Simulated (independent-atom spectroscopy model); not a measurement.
Calculated thin-foil intensities (RBEB ionisation, xraylib yields and rates) for an ideal detector. Only a fixed set of main lines is modelled (Kα, Kβ; from Sc Lℓ, Lη, Lα, Lβ1-4,6,15, Lγ1-3; from Gd Mα and Mβ, which are rough), and Siegbahn partners within 80 eV are merged at their weighted mean. Lines under 0.5 % are left out. Conditions: 80 keV beam, spectrum up to 20 keV.

Q: Which composition gives this spectrum?

| energy (keV) | relative intensity |
| --- | --- |
| 0.884 | 5.6 |
| 0.907 | 2.0 |
| 1.012 | 100.0 |
| 1.035 | 38.9 |
| 1.107 | 5.2 |
| 4.993 | 0.92 |
| 5.633 | 22.6 |
| 6.196 | 1.5 |
| 6.206 | 9.9 |
| 6.317 | 2.1 |
| 6.587 | 3.8 |
| 7.183 | 1.7 |
| 7.482 | 0.86 |
| 8.631 | 75.5 |
| 9.572 | 10.3 |

In this model the signal per atom, relative to the largest, is 1.00 for the peak at 1.012, 0.827 for the peak at 5.633.

A. Sm₂Zn₁₇
B. SmZn
C. SmZn₂
D. Sm₃Zn₁₁

A: D. Assignments: 0.884 Zn Lℓ, 0.907 Zn Lη, 1.012 Zn Lα1,2, 1.035 Zn Lβ1, 1.107 Zn Lβ3,4, 4.993 Sm Lℓ, 5.633 Sm Lα1,2, 6.196 Sm Lβ4, 6.206 Sm Lβ1, 6.317 Sm Lβ3, 6.587 Sm Lβ2,15, 7.183 Sm Lγ1, 7.482 Sm Lγ2,3, 8.631 Zn Kα1,2, 9.572 Zn Kβ1,3. Intensity over signal per atom gives Zn 100.0/1.00 ≈ 100, Sm 22.6/0.827 ≈ 27, in the ratio 11 : 3.
